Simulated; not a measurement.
Given:

HgSe:
```cif
data_Hg3Se3
_chemical_formula_sum 'Hg3 Se3'
_space_group_name_H-M_alt 'P 1'
_space_group_IT_number 1
_cell_length_a 4.56657
_cell_length_b 4.56657
_cell_length_c 9.96759
_cell_angle_alpha 90.000
_cell_angle_beta 90.000
_cell_angle_gamma 120.000
loop_
_space_group_symop_operation_xyz
  'x, y, z'
loop_
_atom_site_label
_atom_site_type_symbol
_atom_site_fract_x
_atom_site_fract_y
_atom_site_fract_z
_atom_site_occupancy
Hg1 Hg 0.73758 0.00000 0.66667 1
Hg2 Hg 0.00000 0.73758 0.33333 1
Hg3 Hg 0.26242 0.26242 0.00000 1
Se1 Se 0.47781 0.00000 0.16667 1
Se2 Se 0.00000 0.47781 0.83333 1
Se3 Se 0.52219 0.52219 0.50000 1
```

This is the PBE-relaxed structure.

All from the unnamed program at the PBE level (PAW), unless another level is named. Give the band gap.

1.19 eV (smallest direct gap 1.22 eV).

Give the weight of the valence-edge state by species (Voronoi cells).

Se 88 %, Hg 12 %.

And the weight of the conduction-edge state by species (Voronoi cells)?

Se 67 %, Hg 33 %.

Space group P3_221. The cell is a constructed one: a structure type filled with these elements; the Crystallography Open Database copy checked does not list it. COD files the formula under space group No. 216, so this cell is another polymorph or a model. Whether it is the stable phase at ambient conditions was not checked. Symmetry was held in the PBE relaxation; whether a distortion lowers the energy is not shown. A crystal of weakly bound chains computed without a dispersion correction: the cell and the soft elastic constants depend strongly on that. Spin–orbit coupling is left out wherever it is not named.

Potentials: the later of the program's two PAW sets.
